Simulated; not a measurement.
Simulated powder pattern, Ag Kα, λ = 0.560885 Å (kinematic, ideal powder, no thermal factors, no anomalous dispersion; the 30 strongest lines at most, above 1 %, up to 2θ = 30°):

| 2θ (°) | d (Å) | I/Imax (%) |
|---|---|---|
| 10.92 | 2.947 | 100 |
| 12.38 | 2.601 | 13 |
| 12.73 | 2.529 | 23 |
| 17.79 | 1.813 | 37 |
| 18.04 | 1.788 | 19 |
| 20.71 | 1.560 | 19 |
| 21.14 | 1.529 | 36 |
| 21.94 | 1.474 | 13 |
| 24.90 | 1.301 | 2.9 |
| 25.63 | 1.265 | 6.4 |
| 27.60 | 1.176 | 16 |
| 27.93 | 1.162 | 7.7 |
| 28.06 | 1.157 | 7.2 |
| 28.55 | 1.137 | 5.9 |
| 28.71 | 1.131 | 5.5 |

The pattern belongs to a structure relaxed with plane-wave PAW r²SCAN.

Task: Which of these materials gives this?
(A) Si, diamond
(B) HfO2, P4_2/nmc (Hf on 2a, O on 4d)
(C) AlRu, CsCl type
(D) Cu, fcc (Cu type)

Result: B, HfO2, P4_2/nmc (Hf on 2a, O on 4d)

Task: Give the lattice parameters.

Result: a = 3.577 Å, c = 5.203 Å.

This is a known high-temperature phase of the composition, computed here at zero pressure and temperature. The r²SCAN relaxation kept the symmetry of its start; of distortions, only those at the zone centre were tested. No spin polarisation was allowed. Spin–orbit coupling is left out wherever it is not named.

Potentials: the later of the program's two PAW sets.
